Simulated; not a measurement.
A structure of AlN relaxed with PBEsol (plane waves to 420 eV, PAW, scalar-relativistic); single points at other levels follow on the same geometry (PAW; HSE06 at 420 eV on a 10×10×10 k-mesh; no spin-orbit coupling). Space group Fm-3m (No. 225).

```
CELL_PARAMETERS angstrom
      0.00000     2.02264     2.02264
      2.02264     0.00000     2.02264
      2.02264     2.02264     0.00000
ATOMIC_POSITIONS crystal
  Al 0.00000 0.00000 0.00000
  N  0.50000 0.50000 0.50000
```

| level | gap (eV) | kind | conduction minimum |
|---|---|---|---|
| PBEsol | 4.55 | indirect | X |
| HSE06 | 6.02 | – | X |

HSE06 gaps come from a coarse mesh plus a few chosen points, so they may be too large. No spin polarisation in the result.

The run could not lose the symmetry of its start.

All atoms sit on sites fixed by symmetry, so only the cell could relax.

The relaxed structure has the type that AlN is known to take under pressure; here it was relaxed at zero pressure, from a generated start.
